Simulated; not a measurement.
RbH (rock salt, space group No. 225) at seven volumes, plane-wave PAW LDA, scaled uniformly. One row is withheld.

```csv
V (Å³/atom),P (GPa),gap on the k-mesh (eV)
22.038,1.66,2.30
22.765,1.03,2.35
23.491,0.48,2.39
24.218,0.00,2.43
24.944,-0.41,2.46
25.671,?,?
26.397,-1.08,2.51
```

### Question
Fit the shown pressures and predict the withheld one.

### Answer
P = (3/2)B₀(x^(7/2) − x^(5/2))[1 + (3/4)(B′ − 4)(x − 1)] with x = (V₀/V)^(2/3). Least squares on the six rows gives V₀ = 24.223 Å³/atom, B₀ = 14.8 GPa, B′ = 3.72. At V = 25.671, x = 0.9620 and P = -0.77 GPa. The run itself gave -0.77 GPa.

### Question
Do the same for the gap.

### Answer
A parabola in y = ln(V/V₀) gives E_g = 2.43 + (1.1)y + (-2)y² eV; at y = 0.0581 that is 2.49 eV. The run gave 2.48 eV.

Space group Fm-3m (rock salt). The first step of the workflow began from a Materials Project structure, measured or hypothetical; the Crystallography Open Database files this formula in space group No. 225, but the cells were not matched. Its standing as an ambient phase is unchecked. Symmetry was held in the LDA relaxation; phonons on a q-mesh show no instability. Scalar-relativistic: spin–orbit coupling is off unless named, which matters more the heavier the elements.

Potentials: the later of the program's two PAW sets.
